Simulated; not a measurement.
A starting guess for NaCl:

```
CELL_PARAMETERS angstrom
      0.00000     2.81966     2.81966
      2.81966     0.00000     2.81966
      2.81966     2.81966     0.00000
ATOMIC_POSITIONS crystal
  Cl 0.00000 0.00000 0.00000
  Na 0.50000 0.50000 0.50000
```

Task: What pressure does the unnamed program at the PBE level (PAW) find here?

Result: 0.8 GPa.

Task: Cell and atoms are relaxed under the start's symmetry. What changes?

Result: The volume grows by 3.0 % and the energy changes by -2 meV/atom; space group Fm-3m. Structure at the end of this first relaxation, on a coarse k-mesh:
```
CELL_PARAMETERS angstrom
      0.00000     2.84746     2.84746
      2.84746     0.00000     2.84746
      2.84746     2.84746     0.00000
ATOMIC_POSITIONS crystal
  Cl 0.00000 0.00000 0.00000
  Na 0.50000 0.50000 0.50000
```

The PBE relaxation kept the symmetry of its start.

Potentials: the later of the program's two PAW sets.
